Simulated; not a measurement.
**How far is this Ga₂GeO₂ from the hull?**

Level of theory: DFT PBE, scalar-relativistic, plane waves, PAW. Settings: cutoff 420 eV, Γ-centred meshes spaced at most about 0.3 Å⁻¹, and about 0.25 Å⁻¹ or finer for metals (2π included), Gaussian smearing. No spin polarisation.

The zero of energy is the elements' standard structures at the same level (O₂ as a molecule); no fitted shifts are applied.

All energies are static (0 K, no zero-point motion). No dispersion correction is applied, so the spacing and binding between layers, chains or molecules are poorly described (Ga2GeO2 P4mm).

The competitors are the elements and 8 reference phases of this chemical system (from databases or known types: Ga2O, Ga2O3, Ga3Ge, Ga4GeO8, GaGe, GaGe3, GaO, GeO2), relaxed at the same level; other known phases may be missing.

The candidate was reached from: random cell.

```
Ga Ge O
1.0
     3.81659    0.00000    0.00000
     0.00000    3.81659    0.00000
     0.00000    0.00000    5.77153
Ga Ge O
2 1 2
Cartesian
  1.9083 0.0000 0.9119
  0.0000 1.9083 0.9119
  1.9083 1.9083 4.0101
  1.9083 0.0000 4.7756
  0.0000 1.9083 4.7756
```

Problem. Into what would it decompose?

Solution. Its formation energy is -0.587 eV/atom. The lowest competing mixture at this composition is this:

| phase | space group | source | share of atoms | ΔE_f (eV/atom) |
| --- | --- | --- | --- | --- |
| Ga | - | element | 0.1333 | -0.0013 |
| Ge | - | element | 0.2000 | -0.0032 |
| Ga2O3 | C2/m (No. 12) | Materials Project | 0.6667 | -1.823 |

The lowest database cells of Ga (-0.0013) and Ge (-0.0032) lie slightly below the reference, hence the non-zero entries.

The mixture lies at -1.216 eV/atom, and the candidate lies 0.63 eV/atom above it. The candidate matches no cell in the subsets of the Crystallography Open Database and the Materials Project at hand. A phase this far over the hull is unlikely to be made.
